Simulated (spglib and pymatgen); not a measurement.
## TmTe in Fm-3m

Space group Fm-3m (No. 225); a = 6.0560 Å, b = 6.0560 Å, c = 6.0560 Å, α = 90.00°, β = 90.00°, γ = 90.00°

```
atom  site  symmetry       x       y       z
----  ----  --------  ------  ------  ------
Tm      4b      m-3m  0.5000  0.5000  0.5000
Te      4a      m-3m  0.0000  0.0000  0.0000
```

### Question
Generate every atomic position in the conventional cell.

### Answer
8 atoms, in fractional coordinates:

| atom | x | y | z |
|---|---|---|---|
| Tm | 0.0000 | 0.0000 | 0.5000 |
| Tm | 0.0000 | 0.5000 | 0.0000 |
| Tm | 0.5000 | 0.0000 | 0.0000 |
| Tm | 0.5000 | 0.5000 | 0.5000 |
| Te | 0.0000 | 0.0000 | 0.0000 |
| Te | 0.0000 | 0.5000 | 0.5000 |
| Te | 0.5000 | 0.0000 | 0.5000 |
| Te | 0.5000 | 0.5000 | 0.0000 |

Structure: Materials Project mp-237, relaxed with DFT. Worked out with spglib and pymatgen to 0.01 Å.
